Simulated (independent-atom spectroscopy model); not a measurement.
X-ray reflectivity of HfO₂ / GaAs

Calculated: specular X-ray reflectivity by Parratt recursion with Névot-Croce roughness and Henke factors; no beam divergence or background; θ is the grazing angle of incidence, not 2θ. Photon energy 17479.3 eV; layers from the top.

```
layer  density (g/cm³)  thickness (nm)  roughness of its top (nm)
 HfO₂             8.74            2.54                       0.85
 GaAs             5.32       substrate                       0.19
```

```tsv
θ (°)	log₁₀ R
0.1	-0.05
0.15	-0.41
0.2	-1.20
0.25	-1.61
0.3	-1.94
0.35	-2.24
0.4	-2.53
0.45	-2.83
0.5	-3.14
0.55	-3.48
0.6	-3.84
0.65	-4.24
0.7	-4.65
0.75	-4.99
0.8	-5.15
0.85	-5.16
0.9	-5.16
0.95	-5.18
1	-5.23
1.05	-5.30
1.1	-5.39
1.15	-5.49
1.2	-5.58
1.25	-5.68
1.3	-5.78
1.35	-5.87
1.4	-5.96
1.45	-6.04
1.5	-6.12
1.55	-6.20
1.6	-6.28
1.65	-6.36
1.7	-6.44
1.75	-6.51
1.8	-6.59
1.85	-6.66
1.9	-6.74
1.95	-6.81
2	-6.89
2.05	-6.96
```

The reflectivity stays below one half from 0.15° on. Away from its ends the grid shows no minima deeper than 0.02 in log₁₀ R, and log₁₀ R is -7.0 at 2.05°.
